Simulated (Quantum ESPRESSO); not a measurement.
## Electric field gradients in BiBrO (changed cell)

```
BiBrO
1.0
    3.92783     0.00000     0.00000
    0.00000     3.92783     0.00000
    0.00000     0.00000     8.39432
Bi Br O
2 2 2
Direct
  0.00000   0.50000   0.85621
  0.50000   0.00000   0.14379
  0.50000   0.00000   0.66529
  0.00000   0.50000   0.33471
  0.00000   0.00000   0.00000
  0.50000   0.50000   0.00000
```
The cell was made here from a computed Materials Project entry: Bi1 and its equivalents moved by 0.04 Å along (0.00, 0.00, 1.00), space group kept. The parent is BiBrO in P4/nmm; whether this form has been observed was not checked. Stability against distortions was not tested. The layers lie 2.8 Å apart; this gap hangs on dispersion, and neither it nor the stacking was checked against the measured crystal.

Principal values are ordered |Vxx| ≤ |Vyy| ≤ |Vzz|, η = (Vxx − Vyy)/Vzz, and C_Q = eQVzz/h is given by its size. Cores are frozen. Against all-electron runs on small test molecules, this scheme's |Vzz| missed by −5 % on Br, −2 to +6 % on O. Bi had no test against all-electron runs. Spin–orbit coupling is left out, a limit on Bi. Static lattice: thermal averaging is not included.

Quadrupole moments taken as inputs (sizes, barn, from the tables of PySCF and pymatgen): ²⁰⁹Bi 0.516, ⁷⁹Br 0.313, ¹⁷O 0.0256.

**Question.** What do the calculations give at each independent site (field gradients by a PBE PAW density (pw.x of a modified build of Quantum ESPRESSO, JTH datasets) with the all-electron reconstruction of Petrilli and co-workers, 22.5 Ha, k-mesh 6×6×3 through Γ)?

**Answer.** 
```csv
site,site symmetry,Vzz (a.u.),η_Q,∣C_Q∣ (MHz)
"Bi (atoms 1, 2)",4mm,-0.842,0.00,102 (²⁰⁹Bi)
"Br (atoms 3, 4)",4mm,-0.487,0.00,35.8 (⁷⁹Br)
"O (atoms 5, 6)",-4m2,-0.133,0.00,0.80 (¹⁷O)
```
